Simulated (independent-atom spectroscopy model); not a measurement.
**In₂O₃: neutron scattering length density**

Material: In₂O₃, density 7.18 g/cm³ (nominal value). Calculated from tabulated bound coherent scattering lengths (real part) and cross sections, with absorption scaled as 1/v; nuclear scattering only. The compound holds a resonant absorber, so the scattering length and the 1/v rule are uncertain.

Input settings:

```yaml
task: "neutron"
elements: ["In", "O"]
counts: [2, 3]
density: 7.18   # g/cm^3
wavelength: 2.5   # A
hydrogen: "none present"
```

Wavelength 2.5 Å.

| Property | Result |
| --- | --- |
| Scattering length density | 3.98 × 10⁻⁶ Å⁻² |
| Absorption coefficient | 8.39 cm⁻¹ |
| Incoherent coefficient | 0.0168 cm⁻¹ |
| N × coherent cross section (no crystal structure) | 0.263 cm⁻¹ |
| 1/e length, absorption and incoherent | 1.19 mm |
| X-ray scattering length density at Cu Kα (rₑNΣf₁, Henke) | 53.7 × 10⁻⁶ Å⁻² |
